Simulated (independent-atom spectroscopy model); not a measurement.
**CeAlGe: electron backscattering and penetration**

Material: CeAlGe, density 5.873 g/cm³ (from a DFT-relaxed cell). Monte Carlo simulation with 6000 electron tracks, free-atom Dirac elastic cross sections and the Joy-Luo stopping power; no straggling, secondaries or channelling.

Beam tilt 70° from the normal.

```
beam (keV)  backscatter coefficient  mean exit energy / beam energy  depth holding 99 % of tracks (nm)  median deposition depth (nm)  radius holding 90 % of exits (nm)
         2                     0.61                            0.76                                 41                           8.1                                 26
         3                     0.59                            0.78                                 74                            16                                 45
        15                     0.62                            0.84                                880                           220                                500
```

Run: 0.59 s of CPU time on 1 thread of Intel(R) Xeon(R) Processor @ 2.60GHz (shared host), peak memory 0.87 GiB.
